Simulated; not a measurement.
Q: Free-standing sheets of Te2Mo, 1H layer and SnSe, square layer are relaxed with LDA (plane waves, PAW). Aligned at the vacuum level, what band offsets and what type of junction result?

A: Te2Mo: VBM -5.13, CBM -3.89 eV; SnSe: VBM -4.26, CBM -3.69 eV. Valence offset 0.86 eV (SnSe higher), conduction offset 0.20 eV (Te2Mo lower): type II (staggered).

Natural alignment of Kohn–Sham levels: no interface dipole, strain or quasiparticle shift.

All cells were relaxed under the symmetry of their starts (and spin orders); stability against distortions was not tested throughout. Rows with no word on spin ran without spin polarisation. Spin–orbit coupling is left out wherever it is not named.

Potentials: the later of the program's two PAW sets.

Edges and masses are those of Kohn–Sham bands, whose gap is no quasiparticle gap.
